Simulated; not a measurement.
With PBEsol (plane waves, PAW), InP in the hexagonal phase (P6_422; In on 3c, P on 3d) relaxes to a = 4.121 Å, c = 9.249 Å. Its formation energy from the elements is -0.067 eV/atom, with no fitted shifts.

Electronic character: no gap, with almost no states at the Fermi level (zero-gap or semimetallic).

The highest mode at Γ lies at 10.41 THz.

The start of the workflow was typed in or built on a structure type; neither database checked (COD, Materials Project) lists it. It is not the phase usual at ambient conditions (space group No. 216). The cell was relaxed with PBEsol under the symmetry of its start; of distortions, only those at the zone centre were tested. As this level gives no gap, phonon frequencies hold no LO–TO term and depend on the k-mesh and smearing (Fermi–Dirac, 0.1 eV here). Point labels and valley counts follow the cell and symmetry of the run, lower than the named group. The references are the lowest solids computed at this level, not always the standard phases. Scalar-relativistic: spin–orbit coupling is off unless named, which matters more the heavier the elements.

Potentials: the earlier of the program's two PAW sets. The files were generated under PBE; for other functionals the program regenerates the frozen cores, and for LDA and PBEsol the local potential too.
